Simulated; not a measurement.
# What settings do to one calculation: a S vacancy in zincblende CdS, 15 atoms, charge 0

unnamed code (PAW, plane waves), atoms fixed. The base input:

```yaml
crystal:
  lattice:
    - [11.648985, 0.000000, 0.000000]
    - [0.000000, 5.824492, 0.000000]
    - [0.000000, 0.000000, 5.824492]
  atoms:
    - { symbol: Cd, position: [0.999793, 0.996857, 0.993279] }
    - { symbol: Cd, position: [0.500284, 0.992200, 0.008684], spin: 0.5 }
    - { symbol: Cd, position: [0.250965, 0.497728, 0.010763] }
    - { symbol: Cd, position: [0.753618, 0.504528, 0.002729], spin: 0.5 }
    - { symbol: Cd, position: [0.256190, 0.002374, 0.491609] }
    - { symbol: Cd, position: [0.748244, 0.993864, 0.495572], spin: 0.5 }
    - { symbol: Cd, position: [0.999482, 0.504792, 0.504100] }
    - { symbol: Cd, position: [0.500777, 0.503548, 0.505760], spin: 0.5 }
    - { symbol: S, position: [0.131334, 0.246545, 0.252233] }
    - { symbol: S, position: [0.377122, 0.771016, 0.263172] }
    - { symbol: S, position: [0.874350, 0.750225, 0.243241] }
    - { symbol: S, position: [0.372990, 0.248424, 0.751188] }
    - { symbol: S, position: [0.878122, 0.246453, 0.742401] }
    - { symbol: S, position: [0.123761, 0.756744, 0.748475] }
    - { symbol: S, position: [0.621359, 0.741537, 0.739939] }
  symmetry: { detect: false }
kpoints:
  mp_grid: { grid: [1, 1, 1], shift: [0.25, 0.25, 0.25] }
hamiltonian:
  xc: pbesol
magnetization:
  spin_polarized: true
scf:
  occupations: { method: fermi_dirac, width: 0.01 }
output:
  forces: true
  eigenvalues: true
  stress: true
  populations: true
```

Command:

```sh
dft run in.yaml --threads 2 --pin off --max-ram 20900MiB --runs-dir r --events-out ev --progress --plain
```

It converged in 13 iterations and 7.1 s of wall time on 2 threads of an EPYC 7R13 processor, on a host shared with other runs; peak host memory 0.97 GiB; largest force component 1.30 eV/Å, pressure -0.27 GPa. The cutoff was the default, 420 eV. The base isn't a converged reference: it has few k points, and its atoms are unrelaxed. Each run below changes the keys shown and caps the iterations.

| run | changed | ending | iterations | free energy less the base (meV per atom) | rms change of forces (eV/Å) | change of pressure (GPa) | wall time (s, shared host) |
| --- | --- | --- | --- | --- | --- | --- | --- |
| 1 | initial_magnetization 1, max_iter 50, total_charge -1 | converged | 14 | other zero | 0.231 | 0.96 | 7.9 CPU |
| 2 | dr2_threshold 0.0001, mixing algorithm broyden, max_iter 50, k points a 2×2×2 mesh centred on Γ | converged | 17 | 0.5 | 0.229 | 0.14 | 23 GPU |
| 3 | max_iter 2, dispersion d3bjatm, xc pbe | not converged | – | – | – | – | – |
| 4 | xc revpbe, occupations methfessel_paxton, max_iter 100 | converged | 13 | other zero | 0.168 | 4.32 | 6.4 CPU |
| 5 | mixing beta 0.2, initial_magnetization 4, dr2_threshold 1e-09, max_iter 60 | converged | 17 | 0.0 | 0.000 | 0.00 | 7.4 CPU |
| 6 | dr2_threshold 0.01, mixing beta 0.4, max_iter 50 | converged | 12 | 0.0 | 0.000 | 0.00 | 10 CPU |

«Other zero»: another functional, charge or dispersion term moves the zero of energy, so the difference says nothing of accuracy.

**Question.** Which changes leave the result alone, and which of the same physical model moves the forces most?

**Answer.** The forces move by under 0.002 eV/Å in runs 5, 6. Run 2 (dr2_threshold 0.0001, mixing algorithm broyden, max_iter 50, k points a 2×2×2 mesh centred on Γ) moves them most among the runs with the same functional, charge and dispersion term, by 0.229 eV/Å.

**Question.** Why did some runs give no result?

**Answer.** - run 3: did not converge after 2 iterations: dr2 = 1.55e0 (threshold 1.00e-7), under the density mixer `msr1`, which `scf.mixing.algorithm: auto` chose by the deck's other keys (type `scf.mixing.algorithm: msr1` to keep it);
